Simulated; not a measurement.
An input:

Input:
```yaml
crystal:
  lattice:
    - [0.0, 2.8663197268, 2.8663197268]
    - [2.8663197268, 0.0, 2.8663197268]
    - [2.8663197268, 2.8663197268, 0.0]
  atoms:
    - { symbol: Zn, position: [0.0, 0.0, 0.0] }
    - { symbol: Se, position: [0.25, 0.25, 0.25] }
kpoints:
  mp_grid: { grid: [8, 8, 8] }
  band_path:
    path:
      - [[0.0, 0.0, 0.0], [0.5, 0.0, 0.5], [0.625, 0.25, 0.625]]  # Γ-X-U
      - [[0.375, 0.375, 0.75], [0.0, 0.0, 0.0], [0.5, 0.5, 0.5], [0.5, 0.25, 0.75], [0.5, 0.0, 0.5]]  # K-Γ-L-W-X
      - [VBM, CBM]
    npoints: 18
basis: { xc_grid: 2 }
hamiltonian:
  xc: pbe
  pseudopotentials: { paw: { folder: ./paw }, kind: paw }
scf:
  n_extra_bands: 8
  convergence: { dr2_threshold: 0.0000000001 }
  occupations: { method: fixed }
checkpoint: { write: static.run }
output:
  forces: true
  stress: true
  eigenvalues: true
  cutoff_correction: 700 eV
  dos:
    e_range: [-15.0, 12.0]
    de: 0.05
    nscf_kmesh: { grid: [13, 13, 13] }
    projected: { site_lists: { cell: [Se, Zn] } }
```

Task: How many symmetry operations and irreducible k-points will the run report?

Result: 24 operations, 29 of 512 k-points.

Task: With a cutoff of 420 eV, how many plane waves at Γ?

Result: 941.

It took about 19 core-seconds (a rough figure) on shared server cores.

Space group F-43m (zinc blende). The cell was relaxed with PBE under the symmetry of its start.

Potentials: the earlier of the program's two PAW sets.

The program is a plane-wave DFT code.
